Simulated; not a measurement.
KTaO3 (cubic perovskite), relaxed with PBE (plane waves, PAW): a = 4.0232 Å, b = 4.0232 Å, c = 4.0232 Å, α = 90.00°, β = 90.00°, γ = 90.00°.

| Item | Result |
|---|---|
| gap (eV) | 2.17 |
| ΔH_f (eV/atom) | -2.65 |
| B₀ by P(V) fit (GPa) | 189 |

Q: The same phase is relaxed and computed with LDA in the same code. What are the cell and these values now?

A: a = 3.9514 Å, b = 3.9514 Å, c = 3.9514 Å, α = 90.00°, β = 90.00°, γ = 90.00°.

* **gap (eV)**: 2.14
* **ΔH_f (eV/atom)**: -2.85
* **B₀ by P(V) fit (GPa)**: 219

All cells were relaxed under the symmetry of their starts (and spin orders); stability against distortions was not tested throughout. Named crystals with no word on spin ran without spin polarisation. Scalar-relativistic: spin–orbit coupling is off unless named, which matters more the heavier the elements.

Potentials: the earlier of the program's two PAW sets. The files were generated under PBE; for other functionals the program regenerates the frozen cores, and for LDA and PBEsol the local potential too.

The program is a plane-wave DFT code.

Formation energies count from the lowest solids of the elements computed at the same level, not from gases.
